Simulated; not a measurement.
BaHfO₃ (cubic perovskite, Pm-3m) at seven volumes, the unnamed program at the r²SCAN level (PAW), scaled uniformly. One row is withheld.

```tsv
V (Å³/atom)	P (GPa)
13.265	19.80
13.702	12.10
14.139	?
14.577	0.00
15.014	-4.74
15.451	-8.78
15.889	-12.21
```

Problem. Fit the shown pressures and predict the withheld one.

Solution. P = (3/2)B₀(x^(7/2) − x^(5/2))[1 + (3/4)(B′ − 4)(x − 1)] with x = (V₀/V)^(2/3). Least squares on the six rows gives V₀ = 14.576 Å³/atom, B₀ = 171 GPa, B′ = 4.36. At V = 14.139, x = 1.0205 and P = 5.56 GPa. The run itself gave 5.56 GPa.

The r²SCAN relaxation kept the symmetry of its start; phonons on a 3×3×3 q-mesh show no instability, but this mesh leaves out the zone-boundary points M and R, where the octahedra of perovskites tilt. The run is not spin-polarised. Spin–orbit coupling is left out wherever it is not named.

Potentials: the later of the program's two PAW sets.
